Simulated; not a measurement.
One crystal and one scan (energy over volume and axial ratio) at two levels, PBE (plane waves to 420 eV, PAW, scalar-relativistic) and PBEsol (plane waves to 420 eV, PAW, scalar-relativistic), each from its own relaxed cell and on its own mesh. The cell shown is that of PBE.

hypothetical AlP (space group P6_422)

```yaml
crystal:
  lattice:
    - [3.85085, 0.00000, 0.00000]
    - [-1.92543, 3.33494, 0.00000]
    - [0.00000, 0.00000, 8.69026]
  atoms:
    - { symbol: Al, position: [0.00000, 0.50000, 0.33333] }
    - { symbol: Al, position: [0.50000, 0.50000, 0.66667] }
    - { symbol: Al, position: [0.50000, 0.00000, 0.00000] }
    - { symbol: P, position: [0.00000, 0.50000, 0.83333] }
    - { symbol: P, position: [0.50000, 0.50000, 0.16667] }
    - { symbol: P, position: [0.50000, 0.00000, 0.50000] }
```

Grid over V/V₀ and (c/a)/(c/a)₀, subscript 0 meaning the relaxed cell; the conventional c axis lies along z; no internal relaxation.

The energy includes the smearing's −TS. AlP was placed on the given prototype; in this space group it isn't among the measured cells at hand, so it is a hypothetical phase, unless it forms under other conditions; the measured ambient cells at hand have space group No. 216. AlP was relaxed with its symmetry unable to fall. The relaxation of AlP began in P3_121 and ended in this group. As the atoms are clamped, bonds stretch with the cell, which overstates energies and stresses. Percentages come from the unrounded values. Both scans cover V/V₀ from 0.920 to 1.080 and (c/a)/(c/a)₀ from 0.960 to 1.040.

```json
[
 {"quantity": "Lattice constant a (Å)", "PBE": "3.851", "PBEsol": "3.821", "PBE − PBEsol": "+0.030 (+0.8 %)"},
 {"quantity": "Lattice constant c (Å)", "PBE": "8.690", "PBEsol": "8.633", "PBE − PBEsol": "+0.057 (+0.7 %)"},
 {"quantity": "Relaxed volume (Å³/atom)", "PBE": "18.60", "PBEsol": "18.19", "PBE − PBEsol": "+0.41 (+2.2 %)"},
 {"quantity": "Modulus against c/a change at fixed volume, (3/4V)·∂²E/∂(ln c/a)² (fit, atoms clamped) (GPa)", "PBE": "53", "PBEsol": "52", "PBE − PBEsol": "+1 (+2 %)"}
]
```

PBE gives the higher value for: lattice constant a; lattice constant c; relaxed volume. The moduli are nearly equal, with PBE's slightly higher.

(Under strain, the slope of the energy per volume gives the stress and its curvature an elastic modulus.)
